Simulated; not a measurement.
FeS₂ (pyrite type, space group Pa-3)

```
CELL_PARAMETERS angstrom
      5.40399     0.00000     0.00000
      0.00000     5.40399     0.00000
      0.00000     0.00000     5.40399
ATOMIC_POSITIONS crystal
  Fe 0.00000 0.00000 0.00000
  Fe 0.50000 0.50000 0.00000
  Fe 0.00000 0.50000 0.50000
  Fe 0.50000 0.00000 0.50000
  S  0.38502 0.38502 0.38502
  S  0.88502 0.11498 0.61498
  S  0.61498 0.88502 0.11498
  S  0.11498 0.61498 0.88502
  S  0.61498 0.61498 0.61498
  S  0.11498 0.88502 0.38502
  S  0.38502 0.11498 0.88502
  S  0.88502 0.38502 0.11498
```

This relaxed cell (volume V₀) is scaled evenly in all directions, its shape held. The atoms relax within the cell's symmetry.

The numbers are results of r2SCAN (plane waves to 500 eV, PAW, scalar-relativistic), not measurements. k mesh 5×5×5 (Γ-centred), Fermi-Dirac smearing 0.05 eV. Energies are smeared free energies. FeS2 is run without spin polarisation. FeS2 was relaxed with its symmetry unable to fall. The PAW data are the program's earlier set. ΔE is measured from the relaxed starting cell.

```tsv
V (Å³/atom)	ΔE (meV/atom)
11.047	228.9
11.573	117.7
12.099	48.0
12.625	11.1
13.151	0.0
13.677	9.4
14.203	35.0
14.729	73.3
15.255	121.5
```

### Question
What is the fitted pressure derivative B₀′?

### Answer
4.9.

### Question
What bulk modulus B₀ follows from a third-order Birch-Murnaghan fit?

### Answer
155 GPa. Check by three points about V = 13.151 Å³/atom, step 0.526: d²E/dV² ≈ (11.1 − 2·0.0 + 9.4) meV / 0.526² = 0.0741 eV/Å⁶, and V·d²E/dV² × 160.2 = 156 GPa.

(A scan under strain: stresses follow from slopes of the energy per volume, elastic moduli from its curvatures.)
